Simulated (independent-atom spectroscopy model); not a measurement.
# X-ray reflectivity of Cr / BaTiO₃ / AlN / Ga₂O₃ / MgO

Model calculation of the specular X-ray reflectivity by Parratt recursion with Névot-Croce roughness and Henke factors; no beam divergence or background; θ is the grazing angle of incidence, not 2θ. Photon energy 10000 eV; layers from the top.

| layer | density (g/cm³) | thickness (nm) | roughness of its top (nm) |
| --- | --- | --- | --- |
| Cr | 6.48 | 6.45 | 0.74 |
| BaTiO₃ | 5.27 | 8 | 0.31 |
| AlN | 3.15 | 17.6 | 0.91 |
| Ga₂O₃ | 5.51 | 15.9 | 0.39 |
| MgO | 3.58 | substrate | 0.75 |

```tsv
θ (°)	log₁₀ R
0.07	-0.02
0.09	-0.02
0.11	-0.03
0.13	-0.03
0.15	-0.04
0.17	-0.05
0.19	-0.06
0.21	-0.08
0.23	-0.37
0.25	-0.13
0.27	-0.34
0.29	-0.55
0.31	-0.57
0.33	-0.90
0.35	-1.14
0.37	-1.50
0.39	-1.31
0.41	-1.21
0.43	-1.50
0.45	-1.85
0.47	-1.73
0.49	-1.79
0.51	-2.04
0.53	-2.28
0.55	-2.77
0.57	-3.53
0.59	-2.67
0.61	-2.61
0.63	-3.14
0.65	-3.30
0.67	-2.81
0.69	-2.79
0.71	-2.95
0.73	-3.09
0.75	-3.42
0.77	-3.60
0.79	-3.11
0.81	-2.95
0.83	-3.17
0.85	-3.60
0.87	-3.40
0.89	-3.20
0.91	-3.22
0.93	-3.34
0.95	-3.51
0.97	-3.88
0.99	-4.37
1.01	-3.98
1.03	-3.82
1.05	-4.09
1.07	-5.15
1.09	-5.05
1.11	-4.50
1.13	-4.50
1.15	-4.70
1.17	-5.23
1.19	-6.16
1.21	-4.74
1.23	-4.42
1.25	-4.54
```

The reflectivity stays below one half from 0.27° on. Away from its ends the grid shows 10 minima deeper than 0.02 in log₁₀ R, and log₁₀ R is -4.5 at 1.25°. Above the critical angle this step would barely resolve the fastest fringes.
